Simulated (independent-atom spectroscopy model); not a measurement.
Electron backscattering and penetration of Yb₃Si₅

Material: Yb₃Si₅, density 6.25 g/cm³ (from a DFT-relaxed cell). Monte Carlo simulation with 6000 electron tracks, free-atom Dirac elastic cross sections and the Joy-Luo stopping power; no straggling, secondaries or channelling.

Input settings:

```yaml
task: "sem"
elements: ["Yb", "Si"]
counts: [3, 5]
density: 6.25   # g/cm^3
beam_energy: [7, 15, 25]   # keV
tilt: 0   # deg
```

Beam tilt 0° from the normal.

```tsv
beam (keV)	backscatter coefficient	mean exit energy / beam energy	depth holding 99 % of tracks (nm)	median deposition depth (nm)	radius holding 90 % of exits (nm)
7	0.38	0.73	300	90	150
15	0.40	0.74	980	290	500
25	0.40	0.74	2200	650	1200
```

Run: 1.0 s of CPU time on 1 thread of Intel(R) Xeon(R) Processor @ 2.60GHz (shared host), peak memory 0.87 GiB.
